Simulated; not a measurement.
**ThGe2 (MoSi2-type structure)**

Method: PBEsol, scalar-relativistic; no spin polarisation; PAW, 420 eV, Γ-centred 10×10×10 mesh, 0.05 eV Gaussian smearing. The datasets are the program's generated set soft_2.

```xyz
3
Lattice="-2.0881 2.0881 4.1243 2.0881 -2.0881 4.1243 2.0881 2.0881 -4.1243" Properties=species:S:1:pos:R:3 pbc="T T T"
Th    0.0000    0.0000    0.0000
Ge    0.0000    0.0000    2.9403
Ge    0.0000    0.0000    5.3084
```

The start was a prototype's sites filled with these elements, not a measured cell.

The cell above was scaled in volume, and shape and atoms were relaxed at each volume within its symmetry. Energies are counted from the cell above.

The cell is relaxed to zero pressure at this level.

```csv
V (Å³/atom),ΔE (meV/atom),P (GPa)
23.02,10.2,3.5
23.50,2.5,1.7
23.98,0.0,0.0
24.46,2.3,-1.5
24.94,?,?
```

(1) Fill in the withheld row.

(2) What do the points give for the equilibrium volume, the bulk modulus and its pressure derivative (third-order Birch–Murnaghan)?

Answers:

(1) ΔE (meV/atom): 9.0, P (GPa): -2.9.

(2) V0 = 23.98 Å³/atom, B0 = 80 GPa, B0′ = 3.4.

B0·V0 = 79.7 GPa × 23.98 Å³ = 11.93 eV/atom sets the scale: near the minimum ΔE ≈ ½ B0 V0 x², with x = V/V0 − 1, and a pressure of 0.8 GPa squeezes the volume by about 1 %. At the ends of the curve: x = −4.0 % predicts 9.6 meV/atom and the run gives 10.2; x = +4.0 % predicts 9.5 meV/atom and the run gives 9.0. Compression costs more and expansion less than the parabola says, since the crystal stiffens as it shrinks; B0′ measures that.

Spin–orbit coupling, which matters for such heavy elements, is left out. The run is a metal.

Wall times with 3 atoms in the input, where recorded: PBEsol single point, 12 s; PBEsol fixed-volume relaxation (4 runs), 14 to 15 s each. They ran on 4 threads (processor not recorded). Launch command: `dft run input.yaml --threads 4 --pin off --max-ram 4096MiB --backend cpu --events-out ev --progress --plain --runs-dir out`. The times give a sense of scale, and aren't a controlled comparison. The program was a development build.
